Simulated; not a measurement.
CaO (rock salt)

```
CaO
1.0
    0.00000     2.35390     2.35390
    2.35390     0.00000     2.35390
    2.35390     2.35390     0.00000
Ca O
1 1
Cartesian
  0.00000   0.00000   0.00000
  2.35390   2.35390   2.35390
```

Computed with LDA (plane waves to 420 eV, PAW, scalar-relativistic). DFPT wavenumbers on a 10×10×10 k mesh, in cm⁻¹; i marks imaginary ones, q is in fractions of the reciprocal vectors of the cell shown, and the three acoustic modes at Γ are left out. The non-analytic (LO-TO) term is not included, so polar modes at Γ have their transverse values. CaO was relaxed with its symmetry unable to fall. The relaxation of CaO began in Cmce and ended in this group.

Q: Is the structure dynamically stable at Γ, L = (0.5, 0.0, 0.0), X = (0.5, 0.5, 0.0)?

A: No imaginary mode at these points (lowest 189 cm⁻¹ at L = (0.5, 0.0, 0.0)); other wave vectors were not tested.

Q: List the wavenumbers at Γ, L = (0.5, 0.0, 0.0), X = (0.5, 0.5, 0.0), with degeneracies.

A: 
| q | wavenumbers (cm⁻¹) |
|---|---|
| Γ | 290 (×3) |
| L = (0.5, 0.0, 0.0) | 189 (×2), 324 (×2), 384, 486 |
| X = (0.5, 0.5, 0.0) | 205 (×2), 311, 314 (×2), 393 |
